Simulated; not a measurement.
Problem. Each is relaxed and computed with DFT-r²SCAN with PAW potentials. Which is the only metal?
(A) Lu2CCl2, R-3m (Lu on 6c, C on 3b, Cl on 6c)
(B) SnTeO3, R3c (Sn on 6a, Te on 6a, O on 18b)
(C) SiC, 6H polytype
(D) Sc3SnC, anti-perovskite

Solution. D, Sc3SnC, anti-perovskite. Sc3SnC: metal; SnTeO3: gap 2.69 eV (indirect); Lu2CCl2: gap 1.22 eV (indirect); SiC: gap 2.39 eV (indirect). Typed or built starts, not in the databases checked: SnTeO3, R3c (Sn on 6a, Te on 6a, O on 18b). SiC has several polytypes at ambient conditions, and 6H is one of the common ones. Standing as an ambient phase not checked: Sc3SnC, anti-perovskite; Lu2CCl2, R-3m (Lu on 6c, C on 3b, Cl on 6c). Weakly bound layers, chains or molecules computed without a dispersion correction, so cells and soft constants are ill determined: Lu2CCl2, R-3m (Lu on 6c, C on 3b, Cl on 6c). All cells were relaxed under the symmetry of their starts (and spin orders); stability against distortions was not tested throughout. Rows with no word on spin ran without spin polarisation. Spin–orbit coupling is left out wherever it is not named.

Potentials: the later of the program's two PAW sets.
